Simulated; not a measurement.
BeS (zinc blende, F-43m) at seven volumes, plane-wave PAW HSE06, scaled uniformly. One row is withheld.

```csv
V (Å³/atom),P (GPa)
13.000,11.14
13.428,6.88
13.857,3.20
14.286,0.01
14.714,-2.76
15.143,-5.17
15.571,?
```

Q: Fit the shown pressures and predict the withheld one.

A: P = (3/2)B₀(x^(7/2) − x^(5/2))[1 + (3/4)(B′ − 4)(x − 1)] with x = (V₀/V)^(2/3). Least squares on the six rows gives V₀ = 14.287 Å³/atom, B₀ = 99.0 GPa, B′ = 3.73. At V = 15.571, x = 0.9442 and P = -7.25 GPa. The run itself gave -7.25 GPa.

The HSE06 relaxation kept the symmetry of its start.

Potentials: the later of the program's two PAW sets.
